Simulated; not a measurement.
# MgCdO: competing structures

Computed with DFT PBE, scalar-relativistic, plane waves, PAW. All cells share a 420 eV cutoff and Γ-centred k meshes spaced at most about 0.3 Å⁻¹ (about 0.25 or finer for metals, 2π included). No spin polarisation.

Energies over the elements count from the elements' standard structures at the same level (O₂ as a molecule), with no fitted energy shifts.

Temperature and zero-point effects are left out. Only the structures computed here compete, so a lower one can exist. For metals, differences of a few meV/atom aren't resolved.

Invented guesses were relaxed alike, and ends that match in structure were merged. ΔE counts from the first row. Coordination counts O atoms around Cd and Mg (those within 1.25 times the shortest such distance or 1.15 times the sum of covalent radii; a plus sign parts nearer from farther groups; the shortest distance is added where it is long for a bond). The ends were matched against large subsets of the Crystallography Open Database and the Materials Project, so a missing match doesn't prove that a structure is unreported.

| # | reached from | type and space group | atoms | Å³/atom | coordination | ΔE (meV/atom) | gap on mesh (eV) | in databases |
| --- | --- | --- | --- | --- | --- | --- | --- | --- |
| 1 | a relaxed cell, shaken at random and relaxed again | Cmcm (No. 63) | 6 | 16.7 | Mg 4, Cd 1 from 2.7 Å | 0 | 0.00 | no match |
| 2 | GdMnSi type (P4/nmm) | P4/nmm (No. 129) | 6 | 16.9 | Mg 4, Cd 1 from 2.6 Å | 6 | 0.00 | no match |
| 3 | random cell | P4/mmm (No. 123) | 3 | 16.5 | Mg 4, Cd 2 from 3.0 Å | 23 | 0.00 | no match |
| 4 | DyClO type (P4/nmm) | P4/nmm (No. 129) | 6 | 20.2 | Mg 4, Cd 4+4 from 3.9 Å | 86 | 0.00 | no match |
| 5 | a relaxed cell, shaken at random and relaxed again | Pmm2 (No. 25) | 3 | 17.4 | Mg 2, Cd 2 | 343 | 0.00 | no match |
| 6 | LiHPd type (P4/mmm) | P4/mmm (No. 123) | 3 | 17.7 | Mg 2, Cd 4 from 2.7 Å | 521 | 0.00 | no match |
| 7 | TbNiAs type (P-6m2) | P-6m2 (No. 187) | 3 | 17.6 | Mg 6 from 3.0 Å, Cd 3 | 1095 | 0.00 | no match |
| 8 | TiOF type (P4/mmm) | P4/mmm (No. 123) | 3 | 23.0 | Mg 8 from 4.1 Å, Cd 4 | 1211 | 0.00 | no match |

The lowest: Space group Cmcm (No. 63), orthorhombic, a = 2.868 Å, b = 12.387 Å, c = 5.628 Å. Mg has 4 O at 2.02 Å and 4 Mg at 2.81–2.87 Å; around Cd lie 1 O at 2.70 Å and 2 Cd at 2.87 Å; around O lie 4 Mg at 2.02 Å and 1 Cd at 2.70 Å. Its energy over the elements is −1.49 eV/atom. It lies below the elements, which doesn't yet make it stable against other compounds or structures. An observed structure of this formula, if there is one, may be missing.

```cif
data_structure
_symmetry_space_group_name_H-M 'Cmcm'
_symmetry_Int_Tables_number 63
_cell_length_a 2.8684
_cell_length_b 12.3866
_cell_length_c 5.6277
_cell_angle_alpha 90.000
_cell_angle_beta 90.000
_cell_angle_gamma 90.000
_cell_volume 199.95
loop_
_atom_site_label
_atom_site_type_symbol
_atom_site_symmetry_multiplicity
_atom_site_Wyckoff_symbol
_atom_site_fract_x
_atom_site_fract_y
_atom_site_fract_z
_atom_site_occupancy
Mg1 Mg 4 b 0.50000 0.00000 0.00000 1
Cd1 Cd 4 c 0.50000 0.73366 0.75000 1
O1 O 4 c 0.50000 0.51586 0.75000 1
```

The second: Space group P4/nmm (No. 129), tetragonal, a = 4.015 Å, c = 6.301 Å. Around Mg lie 4 O at 2.04 Å and 4 Mg at 2.84 Å; Cd is surrounded by 1 O at 2.56 Å and 4 Cd at 2.88 Å; O is surrounded by 4 Mg at 2.04 Å and 1 Cd at 2.56 Å. Counting O atoms around Cd and Mg, the first has Mg 4, Cd 1 from 2.7 Å and the second has Mg 4, Cd 1 from 2.6 Å. Shaken at random and relaxed again, row 6 falls into row 5, 178 meV/atom lower, so it is a saddle point or a shallow minimum. Shaken at random and relaxed again, row 7 falls into row 1, 1.10 eV/atom lower, so it is a saddle point or a shallow minimum. Cells without such a test can be saddle points.

```
Mg Cd O
1.0
     4.01474    0.00000    0.00000
     0.00000    4.01474    0.00000
     0.00000    0.00000    6.30082
Mg Cd O
2 2 2
Direct
  0.00000 0.00000 0.00000
  0.50000 0.50000 0.00000
  0.50000 0.00000 0.53996
  0.00000 0.50000 0.46004
  0.50000 0.00000 0.94678
  0.00000 0.50000 0.05322
```

Some candidate types were left out of the draw beforehand, so a known form may be missing.
